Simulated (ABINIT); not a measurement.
ABINIT input for BaLiF3, PBE with JTH PAW datasets:

```
pp_dirpath "./pseudo"
pseudos "Ba.GGA_PBE-JTH.xml, Li.GGA_PBE-JTH.xml, F.GGA_PBE-JTH.xml"

acell 3*1.0 angstrom
rprim
    3.988580000000     0.000000000000     0.000000000000
    0.000000000000     3.988580000000     0.000000000000
    0.000000000000     0.000000000000     3.988580000000
ntypat 3
znucl 56 3 9
natom 5
typat 1 2 3 3 3
xred
    0.000000000000     0.000000000000     0.000000000000
    0.500000000000     0.500000000000     0.500000000000
    0.000000000000     0.500000000000     0.500000000000
    0.500000000000     0.000000000000     0.500000000000
    0.500000000000     0.500000000000     0.000000000000
tolsym 1e-5
chksymtnons 0
chkprim 0

ecut 22.5
pawecutdg 45
pawovlp 20
ngkpt 6 6 6
nshiftk 1
shiftk 0 0 0
nband 20
occopt 7
tsmear 0.001
diemac 8
tolvrs 1e-10
nstep 90

nucefg 2
quadmom 0.245 0.0401 0
nucfc 1
prtwf 0
prtden 0
prteig 0
prtebands 0
prtgsr 0
```

The geometry is a computed Materials Project entry, not a measured one. It is BaLiF3 in Pm-3m; whether this form has been observed was not checked. Stability against distortions was not tested.

Each row changes or adds one setting. The quadmom values are sizes without sign and don't touch the SCF cycle. The limit is 90 steps. Cost ratios are rough, from a shared machine.  

| setting typed | SCF steps | k-points | converged | rough cost ratio |
|---|---|---|---|---|
| as in the input | 11 | 20 | yes | about 1 |
| diemac = 1 | 11 | 20 | yes | about 1 |
| diemac = 1000 | 12 | 20 | yes | about 1 |
| diemac = 2 | 10 | 20 | yes | about 1 |
| diemac = 4 | 11 | 20 | yes | about 1 |
| diemac = 40 | 12 | 20 | yes | about 1 |
| diemix = 0.2 | 37 | 20 | yes | 3 |
| iscf = 13 | 17 | 20 | yes | about 1 |
| iscf = 3 | 24 | 20 | yes | about 1 |
| iscf = 7 | 13 | 20 | yes | about 1 |
| kptopt = 2 | 11 | 112 | yes | 7 |

Fewest SCF steps among converged rows: 10 (diemac = 2); most steps: 37 (diemix = 0.2). Steps of different solvers differ in work.
